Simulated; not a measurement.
Values for one crystal, relaxed and computed with plane-wave PAW LDA; other levels are named.

- Volume per atom = 10.81 Å³
- Band gap = 1.43 eV (indirect)
- Zone-centre stability = no imaginary mode at Γ
- Dynamical stability on the path = unstable, down to 25i cm⁻¹
- Static dielectric constant ε0 (ions relaxed, cell fixed) = 33.3 (xx), 54.6 (yy), 6.89 (zz)
- Valence-band maximum = on the A–E line, 94 % of the way from A (k = -0.500, 0.469, -0.500 in fractions of the reciprocal vectors)
- Smallest direct gap on the standard path = 1.75 eV

Task: Pick the material that matches.
A) BaTiO3, cubic perovskite
B) HfO2, P4_2/nmc (Hf on 2a, O on 4d)
C) MgO, rock salt
D) V2O5, P2_1/m (Pearson symbol mP14)

Result: D, V2O5, P2_1/m (Pearson symbol mP14)

The first step of the workflow began from a Materials Project structure, measured or hypothetical; the Crystallography Open Database copy checked does not list it. COD files the formula under space group No. 31, 59. Its standing as an ambient phase is unchecked. Symmetry was held in the LDA relaxation. No spin polarisation was allowed. No Hubbard U is applied. A crystal of weakly bound layers computed without a dispersion correction: the cell and the soft elastic constants depend strongly on that.

Potentials: the earlier of the program's two PAW sets. The files were generated under PBE; for other functionals the program regenerates the frozen cores, and for LDA and PBEsol the local potential too.
